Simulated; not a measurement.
Fe8N:
```xyz
9
Lattice="-2.7842 2.7842 3.0713 2.7842 -2.7842 3.0713 2.7842 2.7842 -3.0713" Properties=species:S:1:pos:R:3 pbc="T T T"
Fe     2.7842     0.0000     1.5357
Fe     0.0000     2.7842     1.5357
Fe     0.0000     0.0000     1.8006
Fe     0.0000     0.0000     4.3421
Fe     1.3541     1.3541     0.0000
Fe     1.4301     1.4301     3.0713
Fe     1.4301    -1.4301     3.0713
Fe    -1.4301     1.4301     3.0713
N      0.0000     0.0000     0.0000
```
The run is spin-polarised.

This is the PBEsol-relaxed structure.

Q: All from plane-wave PAW PBEsol, unless another level is named. Predict the magnetic order.

A: ferromagnetic.

Space group I4/mmm. The workflow started from a Materials Project entry (that database holds measured and hypothetical structures alike); the Crystallography Open Database copy checked does not list it. Whether it is the stable phase at ambient conditions was not checked. The cell was relaxed with PBEsol under the symmetry of its start; whether a distortion lowers the energy is not shown. Spin order of the final state: ferromagnetic, chosen from 5 collinear starts compared on coarse meshes (ties went to the first, and starts can fall back to one state), not a proven ground state. No Hubbard U is applied.

Potentials: the later of the program's two PAW sets.
